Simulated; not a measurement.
Method: PBEsol, scalar-relativistic; no spin polarisation; PAW, 600 eV, Γ-centred 8×8×8 mesh, 0.05 eV Gaussian smearing; PAW files: the program's generated set soft_2.

The calculation on XTe, where X is one element, gave:

| Item | Value |
| --- | --- |
| Space group | P-6m2 (No. 187) |
| Conventional cell | a = 4.383 Å, b = 4.383 Å, c = 4.357 Å, α = 90.00°, β = 90.00°, γ = 120.00° |
| Volume | 36.25 Å³/atom |
| Band gap | zero (metallic) |
| Density of states at the Fermi level | 1.6 states/(eV·atom) |
| f electrons (orthogonalised atomic orbitals) | X 0.42 |
| Formation energy from the elements (0 K, uncorrected) | -1.41 eV/atom |
| Bulk modulus (Birch–Murnaghan) | 51 GPa |

Sites: X on 1a, Te on 1f.

Which element is X?
A. Th
B. Ac
C. Ra
D. Pa

B. X is Ac, so the compound is AcTe.

The cell came from substitution into a structure type; whether the compound takes it is for experiment to say.

Spin–orbit coupling, which matters for such heavy elements, is left out. The cell is a metal with an odd number of electrons, and spin polarisation wasn't tried.

Wall times with 2 atoms in the input, where recorded: PBEsol fixed-volume relaxation (4 runs), 15 to 16 s each; PBEsol single point, 26 s. They ran on 4 threads of Arm Neoverse V1. Each time covers all that its run computed. The hosts were shared, and the program was a development build.
